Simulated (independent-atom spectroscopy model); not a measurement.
Model calculation of the refractive index n = 1 − δ + i β from Henke atomic scattering factors, independent atoms; the tables cover 30 eV to 30 keV.

The intended calculation: LiCoSbO₄, density 5.038 g/cm³, photon energy 17479.3 eV.

Q: This was typed. What does the program do?

```yaml
formula: LiCoSbO4
density: 5.038   # g/cm3
photon_energy: 100000   # eV
```

A: It refuses the input: photon energy outside the tables. The typed 100000 eV is above 30 keV. The sound input gives δ = 3.069e-06 and β = 6.717e-08.
